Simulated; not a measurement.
Sr4P2O in space group I4/mmm (No. 139; Sr on 4e, Sr on 4c, P on 4e, O on 2b) under volume change, r²SCAN in a plane-wave PAW code, shape and atoms relaxed at each volume.

```json
[
 {"V (Å³/atom)": "23.997", "E − E(relaxed) (meV/atom)": "42.8", "P (GPa)": "6.27", "gap on the k-mesh (eV)": "1.42"},
 {"V (Å³/atom)": "24.788", "E − E(relaxed) (meV/atom)": "18.0", "P (GPa)": "3.84", "gap on the k-mesh (eV)": "1.48"},
 {"V (Å³/atom)": "25.579", "E − E(relaxed) (meV/atom)": "4.3", "P (GPa)": "1.77", "gap on the k-mesh (eV)": "1.53"},
 {"V (Å³/atom)": "26.370", "E − E(relaxed) (meV/atom)": "0.0", "P (GPa)": "0.00", "gap on the k-mesh (eV)": "1.57"},
 {"V (Å³/atom)": "27.161", "E − E(relaxed) (meV/atom)": "3.8", "P (GPa)": "-1.51", "gap on the k-mesh (eV)": "1.60"},
 {"V (Å³/atom)": "27.952", "E − E(relaxed) (meV/atom)": "14.6", "P (GPa)": "-2.80", "gap on the k-mesh (eV)": "1.64"},
 {"V (Å³/atom)": "28.743", "E − E(relaxed) (meV/atom)": "31.2", "P (GPa)": "-3.91", "gap on the k-mesh (eV)": "1.66"}
]
```

### Question
What does a third-order Birch–Murnaghan fit give for V₀, B₀ and B′?

### Answer
V₀ = 26.37 Å³/atom, B₀ = 54.4 GPa, B′ = 4.2.

### Question
How does the gap respond to pressure near equilibrium?

### Answer
dE_g/d ln V ≈ 1.3 eV, so dE_g/dP = −(dE_g/d ln V)/B₀ ≈ -24 meV/GPa (for the gap sampled on this mesh).

The first step of the workflow began from a Materials Project structure, measured or hypothetical; the Crystallography Open Database copy checked does not list it. Whether it is the stable phase at ambient conditions was not checked. Symmetry was held in the r²SCAN relaxation; whether a distortion lowers the energy is not shown. Spin–orbit coupling is left out wherever it is not named.

Potentials: the earlier of the program's two PAW sets. The files were generated under PBE; for other functionals the program regenerates the frozen cores, and for LDA and PBEsol the local potential too.
